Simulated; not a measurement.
Input:

Input:
```yaml
crystal:
  lattice:
    - [7.8458, 0.0, 0.0]
    - [0.0, 6.7877, 0.0]
    - [0.0, 0.0, 6.4014]
  atoms:
    - { symbol: Zn, position: [0.25141, 0.83246, 0.7307] }
    - { symbol: Zn, position: [0.24859, 0.16754, 0.2307] }
    - { symbol: Zn, position: [0.74859, 0.83246, 0.7307] }
    - { symbol: Zn, position: [0.75141, 0.16754, 0.2307] }
    - { symbol: Zn, position: [0.0, 0.33323, 0.72971] }
    - { symbol: Zn, position: [0.5, 0.66677, 0.22971] }
    - { symbol: W, position: [0.0, 0.6702, 0.22929] }
    - { symbol: W, position: [0.5, 0.3298, 0.72929] }
    - { symbol: P, position: [0.7629, 0.82682, 0.1132] }
    - { symbol: P, position: [0.7371, 0.17318, 0.6132] }
    - { symbol: P, position: [0.2371, 0.82682, 0.1132] }
    - { symbol: P, position: [0.2629, 0.17318, 0.6132] }
    - { symbol: P, position: [0.0, 0.3565, 0.11271] }
    - { symbol: P, position: [0.5, 0.6435, 0.61271] }
    - { symbol: P, position: [0.0, 0.67108, 0.57976] }
    - { symbol: P, position: [0.5, 0.32892, 0.07976] }
kpoints:
  mp_grid: { grid: [3, 4, 4] }
basis: { xc_grid: 2 }
hamiltonian:
  xc: pbe
  pseudopotentials: { kind: paw }
scf:
  occupations: { method: gaussian, width: 0.05 }
relax:
  f_tol: 0.02
  max_steps: 150
  cell: {}
output: { eigenvalues: true }
```

Output (shortened):

```
Pseudopotential: Zn, paw, valence charge 12
Pseudopotential: W, paw, valence charge 14
Pseudopotential: P, paw, valence charge 5
Functional definition: PBE
Crystal: 16 atoms, lattice volume = 340.906 Å³
Basis set: ecut = 420 eV, 6701 PW (Γ), exchange–correlation on 108×96×90 points (8 copies of the dense FFT grid, shifted against one another)
Bands: 86, of which v1, the nominal top of the filled ones, is band 70 counted from 1 (69 counted from 0)
Symmetry: 4 space group operations
Space group: Pmn21 (ITA 31), of the structure as read, at distance tolerance 7.0e-5 Å
k-points: 18 of 48 (time reversal used)
SCF 1 converged in 9 iterations: F = -46729.995444 eV  dr2 = 5.74e-8
relax step   1: F+E_penalty+E_count = -46729.99544432 eV  Δ(F+E_penalty+E_count) = +0.000e0 eV  max|allowed force component| = 1.135e0 eV/Å  Δτ_max = 0.0000 Å  P = +0.793 GPa  Ω = 340.906 Å³  (9 SCF iters, dr2 threshold 1.00e-7 eV, accepted)
Crystal: 16 atoms, lattice volume = 340.262 Å³
Basis set: ecut = 420 eV, 6669 PW (Γ), exchange–correlation on 108×96×90 points (8 copies of the dense FFT grid, shifted against one another)
SCF 2 converged in 8 iterations: F = -46730.265325 eV  dr2 = 5.44e-7
relax step   2: F+E_penalty+E_count = -46730.26532516 eV  Δ(F+E_penalty+E_count) = -2.699e-1 eV  max|allowed force component| = 1.138e-1 eV/Å  Δτ_max = 0.0705 Å  P = -1.201 GPa  Ω = 340.262 Å³  energy of the carried Pulay correction = +1.944e-4 eV  (8 SCF …
Crystal: 16 atoms, lattice volume = 334.807 Å³
Basis set: ecut = 420 eV, 6539 PW (Γ), exchange–correlation on 108×96×90 points (8 copies of the dense FFT grid, shifted against one another)
SCF 3 converged in 7 iterations: F = -46730.291936 eV  dr2 = 1.66e-7
relax step   3: F+E_penalty+E_count = -46730.29193620 eV  Δ(F+E_penalty+E_count) = -2.661e-2 eV  max|allowed force component| = 5.209e-2 eV/Å  Δτ_max = 0.0201 Å  P = -0.062 GPa  Ω = 334.807 Å³  energy of the carried Pulay correction = +1.855e-3 eV  (7 SCF …
Crystal: 16 atoms, lattice volume = 334.446 Å³
Basis set: ecut = 420 eV, 6523 PW (Γ), exchange–correlation on 108×96×90 points (8 copies of the dense FFT grid, shifted against one another)
SCF 4 converged in 6 iterations: F = -46730.293280 eV  dr2 = 7.63e-8
relax step   4: F+E_penalty+E_count = -46730.29328005 eV  Δ(F+E_penalty+E_count) = -1.344e-3 eV  max|allowed force component| = 1.833e-2 eV/Å  Δτ_max = 0.0108 Å  P = +0.030 GPa  Ω = 334.446 Å³  energy of the carried Pulay correction = +1.966e-3 eV  (6 SCF …
Crystal: 16 atoms, lattice volume = 334.556 Å³
Basis set: ecut = 420 eV, 6531 PW (Γ), exchange–correlation on 108×96×90 points (8 copies of the dense FFT grid, shifted against one another)
SCF 5 converged in 7 iterations: F = -46730.293484 eV  dr2 = 2.71e-9
relax step   5: F+E_penalty+E_count = -46730.29348417 eV  Δ(F+E_penalty+E_count) = -2.041e-4 eV  max|allowed force component| = 5.388e-3 eV/Å  Δτ_max = 0.0069 Å  P = +0.008 GPa  Ω = 334.556 Å³  energy of the carried Pulay correction = +1.932e-3 eV  (7 SCF …
Crystal: 16 atoms, lattice volume = 334.556 Å³
Basis set: ecut = 420 eV, 6531 PW (Γ), exchange–correlation on 108×90×90 points (8 copies of the dense FFT grid, shifted against one another)
SCF 6 converged in 7 iterations: F = -46730.291546 eV  dr2 = 6.08e-11
relax step   6: F+E_penalty+E_count = -46730.29154552 eV  Δ(F+E_penalty+E_count) = +1.939e-3 eV  max|allowed force component| = 5.297e-3 eV/Å  Δτ_max = 0.0000 Å  P = +0.008 GPa  Ω = 334.556 Å³  stress off target by 1.33e-2 GPa  SCF on the basis re-selected at …
SCF converged after 7 iterations
Free energy (F): -46730.291546 eV
Harris-Foulkes:  -46730.291546 eV  (|F-HF|=1.31e-10)
Internal energy: -46730.291546 eV  (E = F + TS)
E sigma→0 (E₀):  -46730.291546 eV
Entropy (-TS):    0.000000 eV ( 0.000 meV/atom)
Fermi energy:    7.174899 eV
--- Per-component energies (eV) ---
  E_band       = -458.763309
  E_kinetic    = 2235.083152
  E_local      = -14713.155289  (includes V_loc(G=0)·N_el)
  E_nonlocal   = 3947.541182
  E_hartree    = 6004.156953
  E_xc         = -1842.895737
  E_vxc        = -1266.742504  (∫ρ·V_xc dr)
  E_paw        = -32634.667404  (= ΣΔE_a)
  E_vpaw       = -2669.801760  (= ΣTr[D̂ρ^β])
  E_aug_tail   = -0.002222  (compensation charges beyond the density's cutoff)
  E_ewald      = -9726.352181
  E_smearing   =  0.000000  (= −TS)
  E_closure    =  0.000000  (closes the sum)
  Σ components = -46730.291546   (vs F -46730.291546, Δ=0.00e0)
--- Forces (eV/Å), atoms counted from 1 ---
  atom   1  Zn     0.00045126    -0.00032888     0.00065785
  atom   2  Zn    -0.00045126     0.00032888     0.00065785
  atom   3  Zn    -0.00045126    -0.00032888     0.00065785
  atom   4  Zn     0.00045126     0.00032888     0.00065785
  atom   5  Zn     0.00000000    -0.00060345    -0.00017536
  atom   6  Zn     0.00000000     0.00060345    -0.00017536
  atom   7  W      0.00000000     0.00237922     0.00077849
  atom   8  W      0.00000000    -0.00237922     0.00077849
  atom   9  P      0.00098619    -0.00089362    -0.00095655
  atom  10  P     -0.00098619     0.00089362    -0.00095655
  atom  11  P     -0.00098619    -0.00089362    -0.00095655
  atom  12  P      0.00098619     0.00089362    -0.00095655
  atom  13  P      0.00000000    -0.00529675    -0.00029102
  atom  14  P      0.00000000     0.00529675    -0.00029102
  atom  15  P      0.00000000     0.00036111     0.00028500
  atom  16  P      0.00000000    -0.00036111     0.00028500
  max |Σ_I F_I| component: 5.89e-7 eV/Å
--- Stress (GPa, compression-positive) ---
       -0.001262       0.000000       0.000000
        0.000000       0.013330       0.000000
        0.000000       0.000000       0.010802
  P = ⅓ Tr σ = 0.0076 GPa (0.076 kbar)
--- Band table (eV; the first three rows and the last of 18) ---
  k-point 0: bands = ["-67.0032", "-67.0032", "-31.3010", "-31.3010", "-31.2907", "-31.2907", "-31.2886", "-31.2885", "-4.3873", "-3.1929", "-3.0898", "-3.0786", "-3.0646", "-2.6254", "-2.6128", "-2.6046", "0.1503", "0.1580", "0.1673", "0.1768", "0.1905", …
  k-point 1: bands = ["-67.0032", "-67.0032", "-31.3010", "-31.3010", "-31.2907", "-31.2907", "-31.2885", "-31.2885", "-4.2296", "-3.3284", "-3.0660", "-3.0117", "-2.9993", "-2.6806", "-2.6705", "-2.6647", "0.1515", "0.1617", "0.1623", "0.1763", "0.1858", …
  k-point 2: bands = ["-67.0032", "-67.0032", "-31.3010", "-31.3010", "-31.2907", "-31.2907", "-31.2885", "-31.2885", "-3.8114", "-3.8114", "-2.8550", "-2.8550", "-2.8294", "-2.8294", "-2.8266", "-2.8266", "0.1603", "0.1603", "0.1766", "0.1766", "0.1768", …
  k-point 17: bands = ["-67.0032", "-67.0032", "-31.3010", "-31.3010", "-31.2907", "-31.2907", "-31.2885", "-31.2885", "-3.3105", "-3.3105", "-3.1935", "-3.1935", "-2.9794", "-2.9794", "-2.9489", "-2.9489", "0.1691", "0.1691", "0.1892", "0.1892", "0.1956", …
--- Relaxed structure (5 steps of the walk, 5 accepted, 1 SCFs on fresh bases) ---
  F+E_penalty+E_count = -46730.29154552 eV   max|allowed force component| = 5.297e-3 eV/Å   (the final SCF, on the basis selected at the relaxed cell)
  cell:  # Å, volume = 334.5557 Å³
    - [7.770025142850015, 0.0, 0.0]
    - [0.0, 6.721391590710861, -3.410199065263252e-18]
    - [0.0, -3.2161186110724066e-18, 6.405998238244374]
  atoms:
    - { symbol: Zn, position: [0.2516127982348934, 0.8299719535329563, 0.7346000247109096] }
    - { symbol: Zn, position: [0.24838720176510665, 0.17002804646704378, 0.23460002471090946] }
    - { symbol: Zn, position: [0.7483872017651066, 0.8299719535329563, 0.7346000247109096] }
    - { symbol: Zn, position: [0.7516127982348934, 0.17002804646704378, 0.23460002471090946] }
    - { symbol: Zn, position: [0.0, 0.341820903976753, 0.7308718782065112] }
    - { symbol: Zn, position: [0.5, 0.6581790960232471, 0.23087187820651128] }
    - { symbol: W, position: [0.0, 0.6711367967673902, 0.22642129185755216] }
    - { symbol: W, position: [0.5, 0.3288632032326098, 0.7264212918575523] }
    - { symbol: P, position: [0.7542424250014239, 0.8319337953800799, 0.11013287541220143] }
    - { symbol: P, position: [0.7457575749985761, 0.1680662046199199, 0.6101328754122015] }
    - { symbol: P, position: [0.2457575749985762, 0.8319337953800799, 0.11013287541220143] }
    - { symbol: P, position: [0.2542424250014238, 0.1680662046199199, 0.6101328754122015] }
    - { symbol: P, position: [0.0, 0.3479600361295398, 0.10781788258054426] }
    - { symbol: P, position: [0.5, 0.6520399638704601, 0.6078178825805441] }
    - { symbol: P, position: [0.0, 0.6740090859380222, 0.5846931471091703] }
    - { symbol: P, position: [0.5, 0.325990914061978, 0.08469314710917031] }
```

Cost: very roughly 8 core-minutes on shared cores.

Space group Pmn2_1. The start of the workflow was typed in or built on a structure type; neither database checked (COD, Materials Project) lists it. Its standing as an ambient phase is unchecked. The PBE relaxation kept the symmetry of its start; its stability against distortions is not shown here. The run is not spin-polarised. Scalar-relativistic: spin–orbit coupling is off unless named, which matters more the heavier the elements.

Potentials: the later of the program's two PAW sets.

The program is a plane-wave DFT code.
